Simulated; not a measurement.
Input:

Input:
```yaml
crystal:
  lattice:
    - [4.3626843063, -2.1351367311, 0.0]
    - [4.3626843063, 2.1351367311, 0.0]
    - [0.0, 0.0, 8.7110241389]
  atoms:
    - { symbol: Br, position: [0.6417519524, 0.3582480476, 0.3816512067] }
    - { symbol: Br, position: [0.8582480476, 0.1417519524, 0.8816512067] }
    - { symbol: Br, position: [0.1417519524, 0.8582480476, 0.1183487933] }
    - { symbol: Br, position: [0.3582480476, 0.6417519524, 0.6183487933] }
kpoints:
  mp_grid: { grid: [7, 7, 4] }
  band_path:
    path:
      - [[0.0, 0.0, 0.0], [0.5, 0.5, 0.0], [0.3098802793, 0.6901197207, 0.0]]  # Γ-Y-F_0
      - [[-0.3098802793, 0.3098802793, 0.0], [0.0, 0.0, 0.0], [0.0, 0.0, 0.5], [-0.3098802793, 0.3098802793, 0.5]]  # Δ_0-Γ-Z-B_0
      - [[0.3098802793, 0.6901197207, 0.5], [0.5, 0.5, 0.5], [0.5, 0.5, 0.0]]  # G_0-T-Y
      - [[0.0, 0.0, 0.0], [0.0, 0.5, 0.0], [0.0, 0.5, 0.5], [0.0, 0.0, 0.5], [0.5, 0.5, 0.5]]  # Γ-S-R-Z-T
      - [VBM, CBM]
    npoints: 10
basis: { xc_grid: 2 }
hamiltonian:
  xc: pbe
  pseudopotentials: { kind: paw }
scf:
  n_extra_bands: 8
  convergence: { dr2_threshold: 0.0000000001 }
  occupations: { method: fixed }
checkpoint: { write: static.run }
output:
  forces: true
  stress: true
  eigenvalues: true
  cutoff_correction: 700 eV
  dos:
    e_range: [-15.0, 12.0]
    de: 0.05
    nscf_kmesh: { grid: [11, 11, 5] }
    projected: { site_lists: { cell: [Br] } }
```

Output (shortened):

```
Pseudopotential: Br, paw, valence charge 7
Functional definition: PBE
Crystal: 4 atoms, lattice volume = 162.285 Å³
Basis set: ecut = 420 eV, 3157 PW (Γ), exchange–correlation on 72×72×120 points (8 copies of the dense FFT grid, shifted against one another)
Bands: 22, of which v1, the nominal top of the filled ones, is band 14 counted from 1 (13 counted from 0)
Symmetry: 8 space group operations
Space group: Cmce (ITA 64), of the structure as read, at distance tolerance 5.5e-5 Å
k-points: 48 of 196
SCF iter   1: F=—  HF=-11132.722931 eV  |F-HF|=—  |Δ(HF+E_count)|=         —  Δρ=1.08e-3  dr2=1.74e-3  ethr=1.77e-3  ⟨swp⟩=5.0  Hψ=4608  notcnv=0  defer=288
preconditioner: auto → Resta (q_TF=auto, 2.036 Å⁻¹)
SCF iter   2: F=—  HF=-11132.725076 eV  |F-HF|=—  |Δ(HF+E_count)|=   2.14e-3  Δρ=5.43e-4  dr2=3.67e-4  ethr=6.23e-6  ⟨swp⟩=3.2  Hψ=2665  notcnv=0  defer=288
SCF iter   3: F=—  HF=-11132.725454 eV  |F-HF|=—  |Δ(HF+E_count)|=   3.79e-4  Δρ=1.35e-4  dr2=2.34e-5  ethr=1.31e-6  ⟨swp⟩=2.0  Hψ=1491  notcnv=0  defer=288
SCF iter   4: F=—  HF=-11132.725446 eV  |F-HF|=—  |Δ(HF+E_count)|=   7.89e-6  Δρ=4.80e-5  dr2=3.57e-6  ethr=8.34e-8  ⟨swp⟩=2.9  Hψ=1822  notcnv=0  defer=288
SCF iter   5: F=—  HF=-11132.725450 eV  |F-HF|=—  |Δ(HF+E_count)|=   3.85e-6  Δρ=9.18e-6  dr2=1.21e-7  ethr=1.28e-8  ⟨swp⟩=2.0  Hψ=1391  notcnv=0  defer=270
SCF iter   6: F=—  HF=-11132.725467 eV  |F-HF|=—  |Δ(HF+E_count)|=   1.66e-5  Δρ=1.20e-6  dr2=2.60e-9  ethr=4.33e-10  ⟨swp⟩=2.0  Hψ=1587  notcnv=0  defer=180
SCF iter   7: F=—  HF=-11132.725467 eV  |F-HF|=—  |Δ(HF+E_count)|=   2.00e-9  Δρ=3.48e-7  dr2=1.62e-10  ethr=9.29e-12  ⟨swp⟩=2.1  Hψ=1504  notcnv=0  defer=181
SCF iter   8: F=-11132.725467 eV  HF=-11132.725467 eV  |F-HF|=0.00e0  |Δ(HF+E_count)|=  6.37e-11  Δρ=7.11e-8  dr2=7.33e-12  ethr=1.00e-12  ⟨swp⟩=13.0  Hψ=7254  notcnv=0
SCF 1 converged in 8 iterations: F = -11132.725467 eV  dr2 = 7.33e-12
NSCF: frozen V_eff on 52 k-points
NSCF: frozen V_eff on 52 k-points
NSCF: frozen V_eff on 52 k-points
NSCF: frozen V_eff on 52 k-points
NSCF: frozen V_eff on 15 k-points
NSCF: frozen V_eff on 15 k-points
NSCF: frozen V_eff on 16 k-points
NSCF: frozen V_eff on 5 k-points
NSCF: frozen V_eff on 7 k-points
NSCF: frozen V_eff on 7 k-points
NSCF: frozen V_eff on 5 k-points
NSCF: frozen V_eff on 125 k-points
NSCF: frozen V_eff on 108 k-points
SCF converged after 8 iterations
Free energy (F): -11132.725467 eV
Harris-Foulkes:  -11132.725467 eV  (|F-HF|=0.00e0)
Internal energy: -11132.725467 eV  (E = F + TS)
E sigma→0 (E₀):  -11132.725467 eV
Estimated correction to a cutoff of 700 eV: -0.002826 eV
Fermi energy:    0.241401 eV
--- Per-component energies (eV) ---
  E_band       = -148.652377
  E_kinetic    = 525.119853
  E_local      = -1135.950187  (includes V_loc(G=0)·N_el)
  E_nonlocal   = 280.929342
  E_hartree    = 317.288516
  E_xc         = -1050.887462
  E_vxc        = -405.382371  (∫ρ·V_xc dr)
  E_paw        = -8988.047043  (= ΣΔE_a)
  E_vpaw       = -47.946034  (= ΣTr[D̂ρ^β])
  E_aug_tail   =  0.000000  (compensation charges beyond the density's cutoff)
  E_ewald      = -1081.178486
  E_smearing   =  0.000000  (= −TS)
  E_closure    = 0.000000  (closes the sum)
  Σ components = -11132.725467   (vs F -11132.725467, Δ=0.00e0)
  [band-id]    e_kinetic+e_local+e_nonlocal+2·e_hartree+e_vxc+e_vpaw+e_augmentation_tail = -148.652365   (vs E_band -148.652377, Δ=1.26e-5)
--- Forces (eV/Å), atoms counted from 1 ---
  atom   1  Br     0.00000000     0.00001475     0.00002770
  atom   2  Br     0.00000000    -0.00001475     0.00002770
  atom   3  Br     0.00000000     0.00001475    -0.00002770
  atom   4  Br     0.00000000    -0.00001475    -0.00002770
  max |Σ_I F_I| component: 0.00e0 eV/Å
--- Stress (GPa, compression-positive) ---
       -0.001094       0.000000       0.000000
        0.000000      -0.000446       0.000000
        0.000000       0.000000      -0.000553
  P = ⅓ Tr σ = -0.0007 GPa (-0.007 kbar)
--- Band table (eV; the first three rows and the last of 48) ---
  k-point 0: bands = ["-15.3899", "-14.8530", "-13.2420", "-12.2586", "-4.6248", "-3.3787", "-2.1446", "-1.9612", "-1.6387", "-1.5733", "-1.0575", "-0.5395", "-0.1944", "0.2414", "1.6089", "2.4780", "5.5485", "6.7775", "7.4306", "7.8846", "9.5498", "9.5988"]
  k-point 1: bands = ["-15.3308", "-14.9617", "-13.0733", "-12.3892", "-4.4753", "-3.6278", "-2.0852", "-1.8461", "-1.6990", "-1.4162", "-1.1351", "-0.3837", "-0.3590", "0.1508", "1.6704", "2.2768", "5.7350", "6.5885", "7.7096", "8.0991", "9.8849", "9.9574"]
  k-point 2: bands = ["-15.1684", "-15.1684", "-12.7148", "-12.7148", "-4.0905", "-4.0905", "-1.9195", "-1.9195", "-1.5596", "-1.5596", "-0.7824", "-0.7824", "-0.0895", "-0.0895", "1.9087", "1.9087", "6.1516", "6.1516", "8.2443", "8.2443", "10.0155", "10.0155"]
  k-point 47: bands = ["-15.1110", "-15.1110", "-12.7192", "-12.7192", "-4.1647", "-4.1647", "-2.4463", "-2.4463", "-1.8687", "-1.8687", "-0.6803", "-0.6803", "-0.3374", "-0.3374", "2.0942", "2.0942", "8.6167", "8.6167", "8.6671", "8.6671", "9.3897", "9.3897"]…
```

Cost: around 90 core-seconds (rough) on shared cores.

Symmetry was held in the PBE relaxation. The substance is a gas or liquid at ambient conditions; this is its low-temperature solid. The volume lies over 15 % above that of the usual cell of this phase: another minimum, or an error of the functional. A crystal of weakly bound units computed without a dispersion correction: the cell and the soft elastic constants depend strongly on that. Spin–orbit coupling is left out wherever it is not named.

Potentials: the later of the program's two PAW sets.

The program is a plane-wave DFT code.
